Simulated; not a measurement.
# Ba3AlN3 — ¹³⁵Ba NMR of the central transition

Cell: a computed structure from the Materials Project (it need not be an observed phase), atoms as given.

Space group P6_3/m (No. 176); a = 8.3847, c = 5.6100 Å, γ = 120.00°.

| site | Wyckoff | site symmetry | x | y | z |
| --- | --- | --- | --- | --- | --- |
| Ba | 6h | m.. | 0.9423 | 0.6367 | 0.2500 |
| Al | 2c | -6.. | 0.6667 | 0.3333 | 0.7500 |
| N | 6h | m.. | 0.8754 | 0.5657 | 0.7500 |

One atom of each set is listed.

All values are calculated (DFT, r2SCAN, plane waves and PAW (field gradients read without the response of the frozen cores, which leaves them typically 4 to 6 % off), scalar-relativistic, 500 eV cutoff, Γ-centred 4×4×5 k-points, Fermi–Dirac smearing 0.02 eV), not measured.

¹³⁵Ba has I = 3/2 and Q = 153.0 mb (Pyykkö 2018); at 35.2 T its Larmor frequency is ν₀ = 149.9 MHz (from the bare nuclear moment; shielding lowers the observed one by a per cent or two). Only the quadrupole interaction is simulated: positions count from each site's isotropic chemical shift, and shift anisotropy, dipolar and J coupling are left out.

Simulated pattern of one Ba site (static powder, Gaussian broadening 300 kHz):

| offset (kHz) | height |
| --- | --- |
| -3624.9 | 0 |
| -3480.0 | 4 |
| -3335.1 | 18 |
| -3190.2 | 36 |
| -3045.2 | 46 |
| -2900.3 | 49 |
| -2755.4 | 50 |
| -2610.4 | 52 |
| -2465.5 | 55 |
| -2320.6 | 57 |
| -2175.6 | 60 |
| -2030.7 | 64 |
| -1885.8 | 69 |
| -1740.9 | 76 |
| -1595.9 | 87 |
| -1451.0 | 100 |
| -1306.1 | 100 |
| -1161.1 | 88 |
| -1016.2 | 79 |
| -871.3 | 74 |
| -726.3 | 71 |
| -581.4 | 69 |
| -436.5 | 67 |
| -291.6 | 67 |
| -146.6 | 66 |
| -1.7 | 64 |
| 143.2 | 59 |
| 288.2 | 57 |
| 433.1 | 60 |
| 578.0 | 67 |
| 723.0 | 81 |
| 867.9 | 97 |
| 1012.8 | 94 |
| 1157.7 | 70 |
| 1302.7 | 54 |
| 1447.6 | 46 |
| 1592.5 | 35 |
| 1737.5 | 17 |
| 1882.4 | 4 |
| 2027.3 | 0 |

(1) Which |C_Q| and η does the pattern imply?

## Answers

(1) The pattern spans 4998 kHz before broadening and its centre of gravity is at -742 kHz, which fixes P_Q; the places of the horns and steps fix η. That gives P_Q = 66.7 MHz, |C_Q| = 64.9 MHz and η = 0.41. The sign of C_Q can't be read from the pattern.

With ν_Q/ν₀ up to 0.22, terms beyond second order are no longer negligible.

The largest force is 0.3 eV/Å, so the atoms aren't at the calculated equilibrium and relaxing them would move these values. Without spin–orbit coupling (the program notes it for Ba) the gradients can shift by some per cent, and by up to a factor of two, as the program warns.

The run took 25 s of wall time (25 s of CPU time) and 1.5 GiB at its peak, on 1 thread of Intel Xeon 6975P-C (Granite Rapids) (x86_64; 16 cores open to the job, memory cap 3.0 GiB, no GPU), a shared host with a load of 0.4 a core.
